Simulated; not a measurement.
CaBr₂ in space group Pnnm (No. 58; Br on 4g, Ca on 2a), PBE (plane waves, PAW). The conduction-band minimum lies at Γ, with 1 equivalent valley. Second derivatives d²E/dk² of the lowest band at one valley (eV·Å²), along Cartesian directions:

```
direction  d²E/dk²
---------  -------
[100]        6.636
[010]        7.013
[001]        13.53
[110]        6.778
[101]        10.09
[011]        10.28
```

Q: Find the principal effective masses, the density-of-states mass and the conductivity mass.

A: Off-diagonal terms follow from H_xy = H[110] − (H_xx + H_yy)/2, and m*/mₑ = 7.620 eV·Å² over each eigenvalue: 0.56, 1.1, 1.1. One valley's DOS mass (m₁m₂m₃)^(1/3) = 0.89, conductivity mass 3/(Σ 1/mᵢ) = 0.84 mₑ.

Q: What effective density of states Nc follows at 300 K for parabolic valleys?

A: Nc = 2.509e19 × 1 × (0.89)^(3/2) ≈ 2.1e19 cm⁻³.

The workflow started from an entry of the Crystallography Open Database (COD). Its standing as an ambient phase is unchecked. Symmetry was held in the PBE relaxation; whether a distortion lowers the energy is not shown. Spin–orbit coupling is left out wherever it is not named.

Potentials: the later of the program's two PAW sets.

Edges and masses are those of Kohn–Sham bands, whose gap is no quasiparticle gap.
